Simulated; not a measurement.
A starting guess for ZnCu:

```xyz
2
Lattice="2.9450 0.0000 0.0000 0.0000 2.9450 0.0000 0.0000 0.0000 2.9450" Properties=species:S:1:pos:R:3 pbc="T T T"
Cu     0.0000     0.0000     0.0000
Zn     1.4725     1.4725     1.4725
```

### Question
What pressure does PBE (plane waves, PAW) find here?

### Answer
2.2 GPa.

### Question
Cell and atoms are relaxed under the start's symmetry. What changes?

### Answer
The volume grows by 1.8 % and the energy changes by -2 meV/atom; space group Pm-3m. Structure at the end of this first relaxation, on a coarse k-mesh:
```xyz
2
Lattice="2.9625 0.0000 0.0000 0.0000 2.9625 0.0000 0.0000 0.0000 2.9625" Properties=species:S:1:pos:R:3 pbc="T T T"
Cu     0.0000     0.0000     0.0000
Zn     1.4812     1.4812     1.4812
```

The PBE relaxation kept the symmetry of its start. No spin polarisation was allowed.

Potentials: the later of the program's two PAW sets.
